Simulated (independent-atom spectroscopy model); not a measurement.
Calculated: angle-resolved photoelectron peak ratio of a uniform film on a substrate, with effective attenuation lengths from TPP-2M inelastic mean free paths (nominal band gaps) corrected for elastic scattering by the single-scattering albedo, Dirac-Hartree-Slater cross sections, magic-angle geometry in the dipole approximation. Angles are from the surface normal. Film Zr (6.22 g/cm³) on Si (2.33 g/cm³), photon energy 1486.7 eV, peaks Zr 3p3/2 (film) and Si 2s (substrate).

Attenuation lengths: 2.00 nm for the film peak in the film, 2.26 nm for the substrate peak in the film and 2.75 nm in the substrate.

Q: The model is R = R∞·[1 − exp(−d/(L_f cos θ))]/exp(−d/(L_s cos θ)), with L_f and L_s the lengths of the film and substrate peaks in the film, and R∞ = 3.212 the ratio of the two bulk signals. How thick is the film?

```
emission angle (°)  film/substrate ratio
                 0                  9.41
                10                  9.67
                20                  10.5
                30                  12.2
                40                  15.6
                45                  18.5
                50                  22.9
                55                  30.1
```

A: d = 3.0 nm. At normal emission 1 − exp(−d/L_f) = 0.777 and exp(−d/L_s) = 0.265, which gives R ≈ 9.41.
